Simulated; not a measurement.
CrN:
```xyz
2
Lattice="2.6717 0.0000 0.0000 -1.3358 2.3137 0.0000 0.0000 0.0000 2.5749" Properties=species:S:1:pos:R:3 pbc="T T T"
Cr     1.3358     0.7712     1.2875
N      0.0000     1.5425     0.0000
```
The run started spin-polarised and ended ferromagnetic.

Relaxed with r²SCAN.

Task: Map the electron localisation function on the plane through (0.667, 0.333, 0.500) spanned by u = [0, 0, 1] and v = [1, -1, 0] in lattice vectors, from r²SCAN (plane waves, PAW).

Result: x is the fraction of u, y of v (the angle between them is 90°; rows are the nearest grid lines); atoms in the plane: Cr at (0.00, 0.00), N at (0.50, 0.67).
```
y \ x   0.000  0.0625  0.188  0.250  0.375  0.438  0.562  0.625  0.750  0.812  0.938   1.00
------  -----  ------  -----  -----  -----  -----  -----  -----  -----  -----  -----  -----
1.00    0.947   0.936  0.790  0.559  0.128  0.154  0.154  0.128  0.559  0.790  0.936  0.947
0.913   0.843   0.818  0.543  0.296  0.163  0.274  0.274  0.163  0.296  0.543  0.818  0.843
0.826   0.225   0.203  0.173  0.297  0.741  0.796  0.796  0.741  0.297  0.173  0.203  0.225
0.783   0.083   0.096  0.354  0.640  0.823  0.808  0.808  0.823  0.640  0.354  0.096  0.083
0.696   0.119   0.189  0.679  0.786  0.535  0.209  0.209  0.535  0.786  0.679  0.189  0.119
0.609   0.126   0.188  0.651  0.781  0.662  0.442  0.442  0.662  0.781  0.651  0.188  0.126
0.522   0.207   0.225  0.429  0.593  0.756  0.765  0.765  0.756  0.593  0.429  0.225  0.207
0.478   0.292   0.285  0.318  0.395  0.566  0.607  0.607  0.566  0.395  0.318  0.285  0.292
0.391   0.434   0.409  0.240  0.161  0.094  0.085  0.085  0.094  0.161  0.240  0.409  0.434
0.304   0.451   0.425  0.243  0.147  0.059  0.045  0.045  0.059  0.147  0.243  0.425  0.451
0.217   0.204   0.188  0.118  0.097  0.086  0.086  0.086  0.086  0.097  0.118  0.188  0.204
0.174   0.322   0.286  0.117  0.077  0.095  0.112  0.112  0.095  0.077  0.117  0.286  0.322
0.0870  0.841   0.817  0.543  0.287  0.100  0.146  0.146  0.100  0.287  0.543  0.817  0.841
0.000   0.947   0.936  0.790  0.559  0.128  0.154  0.154  0.128  0.559  0.790  0.936  0.947
```

The density is the valence pseudo-density with augmentation charge, so density and ELF within about 1 Å of a nucleus are not all-electron values.

Space group P-6m2. The workflow started from a Materials Project entry (that database holds measured and hypothetical structures alike); the Crystallography Open Database copy checked does not list it. COD files the formula under space group No. 225, so this cell is another polymorph or a model. Its standing as an ambient phase is unchecked. The r²SCAN relaxation kept the symmetry of its start; its stability against distortions is not shown here. The final state is ferromagnetic, the only order run, not a proven ground state. The cell computed holds one magnetic atom, so no antiferromagnetic order was within reach. Other orbital occupations within this spin state were not tried. No Hubbard U is applied. For itinerant 3d metals, meta-GGAs of the SCAN family and hybrids are commonly reported to give too large moments.

Potentials: the later of the program's two PAW sets.
